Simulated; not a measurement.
Input:

Input:
```yaml
crystal:
  lattice:
    - [1.4458859217, 0.8347826261, 5.3086124568]
    - [-1.4458859217, 0.8347826261, 5.3086124568]
    - [0.0, -1.6695652522, 5.3086124568]
  atoms:
    - { symbol: Li, position: [0.5868221187, 0.5868221187, 0.5868221187] }
    - { symbol: Mo, position: [0.4141336507, 0.4141336507, 0.4141336507] }
    - { symbol: N, position: [0.1567403444, 0.1567403444, 0.1567403444] }
    - { symbol: N, position: [0.0036178861, 0.0036178861, 0.0036178861] }
kpoints:
  mp_grid: { grid: [16, 16, 16] }
  band_path:
    path:
      - [[0.0, 0.0, 0.0], [0.5, 0.5, 0.5], [0.8168481606, 0.1831518394, 0.5]]  # Γ-T-H_2
      - [[0.5, -0.1831518394, 0.1831518394], [0.5, 0.0, 0.0], [0.0, 0.0, 0.0], [0.3415759197, -0.3415759197, 0.0]]  # H_0-L-Γ-S_0
      - [[0.6584240803, 0.0, 0.3415759197], [0.5, 0.0, 0.5], [0.0, 0.0, 0.0]]  # S_2-F-Γ
    npoints: 16
hamiltonian:
  xc: r2scan
  pseudopotentials: { kind: paw }
scf:
  n_extra_bands: 8
  convergence: { dr2_threshold: 0.0000000001 }
  occupations: { method: gaussian, width: 0.05 }
checkpoint: { write: metal.run }
output:
  forces: true
  stress: true
  eigenvalues: true
  cutoff_correction: 700 eV
  dos:
    e_range: [-15.0, 12.0]
    de: 0.05
    nscf_kmesh: { grid: [25, 25, 25] }
    projected: { site_lists: { cell: [Li, Mo, N] } }
```

Output (shortened):

```
basis.fft_grid_basis auto: the FFT boxes are laid along the combinations [[1, 0, -1], [0, 1, -1], [0, 0, 1]] of the cell's own vectors, 2.892, 2.892 and 5.565 …
Pseudopotential: Li, paw, valence charge 3
Pseudopotential: Mo, paw, valence charge 14
Pseudopotential: N, paw, valence charge 5
Functional definition: r2SCAN
Crystal: 4 atoms, lattice volume = 38.445 Å³
Basis set: ecut = 500 eV, 979 PW (Γ), FFT grids on a1−a3, a2−a3, a3, exchange–correlation on 96×96×180 points (64 copies of the dense FFT grid, shifted against one another)
Bands: 22, of which v1, the nominal top of the filled ones, is band 14 counted from 1 (13 counted from 0)
Symmetry: 6 space group operations
Space group: R3m (ITA 160), of the structure as read, at distance tolerance 3.4e-5 Å
k-points: 417 of 4096 (time reversal used)
SCF iter   1: F=—  HF=-5944.777479 eV  |F-HF|=—  |Δ(HF+E_count)|=         —  Δρ=1.63e-2  dr2=1.12e-1  dr2_τ=2.21e-1  ethr=1.77e-3  ⟨swp⟩=6.1  Hψ=45042  notcnv=0  defer=199
preconditioner: auto → Kerker (q_TF=auto, 2.572 Å⁻¹)
SCF iter   2: F=—  HF=-5944.850416 eV  |F-HF|=—  |Δ(HF+E_count)|=   7.29e-2  Δρ=9.09e-3  dr2=1.09e-2  dr2_τ=6.14e-3  ethr=4.16e-4  ⟨swp⟩=2.2  Hψ=17764  notcnv=0  defer=1543
SCF iter   3: F=—  HF=-5944.852338 eV  |F-HF|=—  |Δ(HF+E_count)|=   1.92e-3  Δρ=4.59e-3  dr2=4.83e-3  dr2_τ=5.15e-4  ethr=4.05e-5  ⟨swp⟩=2.0  Hψ=10738  notcnv=0  defer=1543
SCF iter   4: F=—  HF=-5944.853118 eV  |F-HF|=—  |Δ(HF+E_count)|=   7.81e-4  Δρ=7.48e-4  dr2=2.30e-4  dr2_τ=2.29e-5  ethr=1.79e-5  ⟨swp⟩=2.0  Hψ=9982  notcnv=0  defer=1543
SCF iter   5: F=—  HF=-5944.853188 eV  |F-HF|=—  |Δ(HF+E_count)|=   7.00e-5  Δρ=4.53e-4  dr2=1.91e-4  dr2_τ=1.23e-5  ethr=8.51e-7  ⟨swp⟩=2.2  Hψ=10973  notcnv=0  defer=1543
SCF iter   6: F=—  HF=-5944.853181 eV  |F-HF|=—  |Δ(HF+E_count)|=   7.11e-6  Δρ=2.23e-4  dr2=3.85e-5  dr2_τ=2.61e-6  ethr=7.09e-7  ⟨swp⟩=1.0  Hψ=7631  notcnv=0  defer=1543
SCF iter   7: F=—  HF=-5944.853177 eV  |F-HF|=—  |Δ(HF+E_count)|=   4.33e-6  Δρ=7.35e-5  dr2=2.75e-6  dr2_τ=1.12e-7  ethr=1.43e-7  ⟨swp⟩=2.5  Hψ=11008  notcnv=0  defer=1543
SCF iter   8: F=—  HF=-5944.853178 eV  |F-HF|=—  |Δ(HF+E_count)|=   4.95e-7  Δρ=1.67e-5  dr2=1.43e-7  dr2_τ=5.70e-9  ethr=1.02e-8  ⟨swp⟩=2.0  Hψ=10319  notcnv=0  defer=1543
SCF iter  11: F=-5944.853178 eV  HF=-5944.853178 eV  |F-HF|=1.82e-12  |Δ(HF+E_count)|=  1.32e-10  Δρ=1.85e-7  dr2=1.66e-11  dr2_τ=1.09e-12  ethr=1.00e-12  ⟨swp⟩=9.0  Hψ=40115  notcnv=0
SCF 1 converged in 11 iterations: F = -5944.853178 eV  dr2 = 1.66e-11
NSCF: frozen V_eff on 115 k-points
NSCF: frozen V_eff on 1469 k-points
SCF converged after 11 iterations
Free energy (F): -5944.853178 eV
Harris-Foulkes:  -5944.853178 eV  (|F-HF|=1.82e-12)
Internal energy: -5944.849571 eV  (E = F + TS)
E sigma→0 (E₀):  -5944.851374 eV
Entropy (-TS):   -0.003606 eV (-0.902 meV/atom)
Estimated correction to a cutoff of 700 eV: -0.007496 eV
Fermi energy:    11.657040 eV
--- Per-component energies (eV) ---
  E_band       = -216.458040
  E_kinetic    = 724.431029
  E_local      = -1824.033291  (includes V_loc(G=0)·N_el)
  E_nonlocal   = 197.365177
  E_hartree    = 648.583474
  E_xc         = -309.302711
  E_vxc        = -441.697650  (∫ρ·V_xc dr)
  E_paw        = -3495.072785  (= ΣΔE_a)
  E_vpaw       = -197.360652  (= ΣTr[D̂ρ^β])
  E_aug_tail   = -0.000045  (compensation charges beyond the density's cutoff)
  E_vtau       = 27.670420  (kinetic-family band-sum trace: ∫τ·v_τ [+ j·A + Jᵃ·Aᵃ] dr)
  E_ewald      = -1886.540086
  E_core_change = -0.280333  (= ΣΔE_core)
  E_smearing   = -0.003606  (= −TS)
  E_closure    = 0.000000  (closes the sum)
  Σ components = -5944.853178   (vs F -5944.853178, Δ=0.00e0)
  [band-id]    e_kinetic+e_local+e_nonlocal+2·e_hartree+e_vxc+e_vpaw+e_augmentation_tail+e_vtau = -216.458065   (vs E_band -216.458040, Δ=-2.50e-5)
--- Forces (eV/Å), atoms counted from 1 ---
  atom   1  Li     0.00000000     0.00000000    -0.00008579
  atom   2  Mo     0.00000000     0.00000000    -0.00007591
  atom   3  N      0.00000000     0.00000000     0.00008757
  atom   4  N      0.00000000     0.00000000     0.00010186
  max |Σ_I F_I| component: 2.77e-5 eV/Å
--- Stress (GPa, compression-positive) ---
        0.000958       0.000000       0.000000
        0.000000       0.000958       0.000000
        0.000000       0.000000       0.000413
  P = ⅓ Tr σ = 0.0008 GPa (0.008 kbar)
--- Band table (eV; the first three rows and the last of 417) ---
  k-point 0: bands = ["-51.3636", "-33.6245", "-24.7761", "-24.2604", "-24.2604", "-4.4112", "-1.9603", "5.2142", "7.9489", "7.9489", "9.7449", "9.7449", "11.7024", "13.1253", "15.8617", "15.8617", "16.2609", "16.2609", "18.6551", "22.4663", "23.2218", "29.6682"]
  k-point 1: bands = ["-51.3584", "-33.6236", "-24.7678", "-24.3011", "-24.2690", "-4.3422", "-1.9742", "5.2888", "7.8377", "8.0401", "9.5716", "9.6416", "11.7851", "13.0779", "15.8345", "15.9651", "16.1653", "16.2484", "18.9197", "22.6297", "23.3568", "29.2029"]
  k-point 2: bands = ["-51.3438", "-33.6209", "-24.7442", "-24.4160", "-24.2934", "-4.1464", "-2.0143", "5.4778", "7.5931", "8.3043", "9.1753", "9.3696", "11.8840", "12.8733", "15.8477", "15.9936", "16.0290", "16.4227", "19.6190", "22.9583", "23.7746", "28.2997"]
  k-point 416: bands = ["-51.3636", "-33.6250", "-24.7750", "-24.2604", "-24.2604", "-4.2729", "-2.2451", "5.9688", "7.9355", "7.9355", "9.7728", "9.7728", "9.9332", "14.0920", "15.9342", "15.9342", "16.1672", "16.1672", "18.4811", "22.6849", "26.2398", "27.9938"]
```

Cost: about 3 core-minutes (a rough figure) on shared cores.

The first step of the workflow began from a Materials Project structure, measured or hypothetical; the Crystallography Open Database copy checked does not list it. Its standing as an ambient phase is unchecked. The r²SCAN relaxation kept the symmetry of its start; its stability against distortions is not shown here. The run is not spin-polarised. With an odd number of electrons in the cell and no spin polarisation, the count alone makes it a metal. Scalar-relativistic: spin–orbit coupling is off unless named, which matters more the heavier the elements.

Potentials: the later of the program's two PAW sets.

The program is a plane-wave DFT code.
